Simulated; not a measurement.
## How the vibrations of Ga$_{2}$O change with volume

These are results of an electronic-structure code, DFT PBE, scalar-relativistic, plane waves, PAW, not measurements. Settings: 420 eV plane-wave cutoff, Γ-centred 12×12×4 mesh, Fermi-Dirac smearing of 0.15 eV. No spin polarisation. Phonons by linear response, acoustic sum rule imposed.

Equilibrium structure at this level:
```yaml
crystal:
  lattice:
    - [3.05520, 0.00000, 0.00000]
    - [-1.52760, 2.64588, 0.00000]
    - [0.00000, 0.00000, 13.39749]
  atoms:
    - { symbol: Ga, position: [0.00000, 0.00000, 0.40594] }
    - { symbol: Ga, position: [0.00000, 0.00000, 0.59406] }
    - { symbol: Ga, position: [0.66667, 0.33333, 0.09371] }
    - { symbol: Ga, position: [0.33333, 0.66667, 0.90629] }
    - { symbol: O, position: [0.66667, 0.33333, 0.34813] }
    - { symbol: O, position: [0.33333, 0.66667, 0.65187] }
```

The cell was built by swapping an element in a database structure (itself possibly hypothetical) and relaxing; it need not be the stable form of this composition. In a metal, frequencies depend on the k mesh and the smearing, soft modes most. Spin polarisation was left out, and a magnetic state may lie lower. A semilocal functional can close a gap that the real compound has.

Cells at 0.98 and 1.02 times the equilibrium volume were relaxed in shape and atoms as far as symmetry leaves them free; γ = −d ln ν / d ln V, modes matched by rank.

Q: Give the optical frequencies at Γ (cm⁻¹) at the three volumes and the mode Grüneisen parameters.

A:
```
0.98 V    V  1.02 V      γ  degeneracy
    17   14      12   8.00           2
    23   18      13  14.02           1
    30   28      27   2.65           2
    73   73      73  -0.04           2
   101  101     101   0.09           1
   186  187     188  -0.24           1
   432  438     443  -0.61           1
   455  456     457  -0.09           2
   457  458     459  -0.08           2
   479  484     488  -0.45           1
```

Q: What pressures hold the two strained cells, and what bulk modulus follows?

A: 0.19 GPa at 0.98 V and -0.11 GPa at 1.02 V, so B = −dP/d ln V ≈ 8 GPa.

Wall times, where recorded: PBE fixed-volume relaxation (2 runs, 6 atoms), 49 to 66 s each; PBE cell relaxation (6 atoms), 1.9 min; PBE phonon run (3 runs), 3.6 to 3.9 min each. They ran on 2 threads of Intel Xeon 6975P-C (Granite Rapids) or virtual AMD Turin (Zen 5). Launch command: `dft run input.yaml --threads 2 --pin off --max-ram 6144MiB --backend cpu --events-out ev --progress --plain --runs-dir out`. Each time covers all that its run computed. The hosts were shared, and the program was a development build.
